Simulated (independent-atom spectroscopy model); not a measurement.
Simulated: angle-resolved photoelectron peak ratio of a uniform film on a substrate, with effective attenuation lengths from TPP-2M inelastic mean free paths (nominal band gaps) corrected for elastic scattering by the single-scattering albedo, Dirac-Hartree-Slater cross sections, magic-angle geometry in the dipole approximation. Angles are from the surface normal. Film HfO₂ (8.63 g/cm³) on SiO₂ (2.2 g/cm³), photon energy 9251.7 eV, peaks Hf 3p3/2 (film) and Si 1s (substrate).

Attenuation lengths: 7.79 nm for the film peak in the film, 8.05 nm for the substrate peak in the film and 15.2 nm in the substrate.

Q: The model is R = R∞·[1 − exp(−d/(L_f cos θ))]/exp(−d/(L_s cos θ)), with L_f and L_s the lengths of the film and substrate peaks in the film, and R∞ = 2.529 the ratio of the two bulk signals. How thick is the film?

| emission angle (°) | film/substrate ratio |
| --- | --- |
| 0 | 0.126 |
| 10 | 0.128 |
| 20 | 0.135 |
| 30 | 0.146 |
| 40 | 0.166 |
| 45 | 0.180 |
| 50 | 0.199 |
| 55 | 0.224 |

A: d = 0.38 nm. At normal emission 1 − exp(−d/L_f) = 0.0476 and exp(−d/L_s) = 0.954, which gives R ≈ 0.126.
